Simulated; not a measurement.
## Energy landscape of Sc

9 relaxations of Sc ended in 4 distinct structures. Level of theory: r2SCAN (plane waves to 500 eV, PAW, scalar-relativistic).

| # | space group | Pearson | type | E − E(lowest) (eV/atom) | V (Å³/atom) | coordination | runs ending here |
|---|---|---|---|---|---|---|---|
| 1 | P6₃/mmc | hP2 | hcp (Mg type) | 0.00 | 24.95 | Sc 12 (anticuboctahedral) | 4 |
| 2 | P6₃/mmc | hP4 | – | 0.03 | 25.04 | – | 1 |
| 3 | Fm-3m | cF4 | fcc (Cu type) | 0.06 | 25.14 | Sc 12 (cuboctahedral) | 1 |
| 4 | Im-3m | cI2 | bcc (W type) | 0.08 | 25.14 | Sc 8 (cubic)+6 | 3 |

Coordination numbers (neighbours up to the widest gap in distance over summed covalent radii, below 1.35; n+m marks a second, longer set). All are gapless at this level. P6₃/mmc, hP2, hcp (Mg type) is the lowest of the structures calculated here.

Space group P6₃/mmc (No. 194); a = b = 3.331 Å, c = 5.194 Å, α = β = 90.00°, γ = 120.00°

```tsv
atom	site	symmetry	x	y	z
Sc	2d	-6m2	0.6667	0.3333	0.2500
```

Each run could gain symmetry but not lose that of its start, so entries can be saddle points. From databases, or of a type measured for this composition: P6₃/mmc, hP2, hcp (Mg type); Fm-3m, cF4, fcc (Cu type); the others started as generated cells (placed on structure types, drawn at random, substituted or restacked). Of these, bcc is the known high-temperature phase of Sc, and P6₃/mmc, hP4 is the double-hcp stacking (La type). Static energies at zero pressure. Each cell has its own k-point mesh; energy differences are given only to the digits this allows. No spin polarisation in the result.
